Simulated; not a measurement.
# How far is this BaBr2 from the hull?

Level of theory: DFT PBE+D3(BJ), scalar-relativistic, plane waves, PAW. Settings: cutoff 420 eV, Γ-centred meshes spaced at most about 0.3 Å⁻¹ (2π included), Gaussian smearing. No spin polarisation.

Formation energies are uncorrected and refer to the elements' standard structures at the same level. The references include crystalline Br.

Temperature and zero-point effects are left out.

The competitors are the elements and 1 reference phase of this chemical system (from databases or known types: BaBr2), relaxed at the same level; other known phases may be missing.

The candidate was reached from: sheets of the NdI2 type stacked in turn.

Space group I4/mmm (No. 139). a = 4.241 Å, b = 4.241 Å, c = 10.487 Å, α = 90.00°, β = 90.00°, γ = 90.00°
```tsv
atom	site	symmetry	x	y	z
Ba	2a	4/mmm	0.0000	0.0000	0.0000
Br	4e	4mm	0.5000	0.5000	0.1574
```

Problem. Where does it stand against these competitors?

Solution. Not the lowest form: another structure of the same formula lies lower. Its formation energy is -2.142 eV/atom. The lowest competing phase at this composition is this:

```json
{"phase": "BaBr2", "space group": "Pnma (No. 62)", "source": "Materials Project", "share of atoms": "1.0000", "ΔE_f (eV/atom)": "-2.302"}
```

The candidate lies 160 meV/atom above this phase. The candidate matches no cell in the subsets of the Crystallography Open Database and the Materials Project at hand. It is metastable at best. Whether it is a true minimum wasn't tested by phonons.
